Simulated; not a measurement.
HfB5 and its competing phases

The calculation used DFT PBE, scalar-relativistic, plane waves, PAW. Settings: cutoff 420 eV, Γ-centred meshes spaced at most about 0.3 Å⁻¹, and about 0.25 Å⁻¹ or finer for metals (2π included), Gaussian smearing. No spin polarisation.

The zero of energy is the elements' standard structures at the same level; no fitted shifts are applied.

All energies are static (0 K, no zero-point motion). Spin–orbit coupling, which can matter for Hf, is left out.

The competitors are the elements and 4 reference phases of this chemical system (from databases or known types: HfB, HfB12, HfB2, HfB3), relaxed at the same level; other known phases may be missing.

The candidate was reached from: HoNi5 type (P6/mmm).

```cif
data_structure
_symmetry_space_group_name_H-M 'P6/mmm'
_symmetry_Int_Tables_number 191
_cell_length_a 4.3307
_cell_length_b 4.3307
_cell_length_c 2.9424
_cell_angle_alpha 90.000
_cell_angle_beta 90.000
_cell_angle_gamma 120.000
_cell_volume 47.79
loop_
_atom_site_label
_atom_site_type_symbol
_atom_site_symmetry_multiplicity
_atom_site_Wyckoff_symbol
_atom_site_fract_x
_atom_site_fract_y
_atom_site_fract_z
_atom_site_occupancy
Hf1 Hf 1 a 0.00000 0.00000 0.00000 1
B1 B 2 c 0.33333 0.66667 0.00000 1
B2 B 3 g 0.50000 0.00000 0.50000 1
```

**Question.** Is it stable, and against what?

**Answer.** Not stable. Its formation energy is 0.474 eV/atom. The lowest competing mixture at this composition is this:

```csv
phase,space group,source,share of atoms,ΔE_f (eV/atom)
B,-,element,0.5000,0.000
HfB2,P6/mmm (No. 191),COD,0.5000,-1.008
```

The mixture lies at -0.504 eV/atom, and the candidate lies 0.98 eV/atom above it. The candidate matches no cell in the subsets of the Crystallography Open Database and the Materials Project at hand. A phase this far over the hull is unlikely to be made. It has the CaCu5 type. It holds B–B bonds in all directions (shortest 1.93 Å).
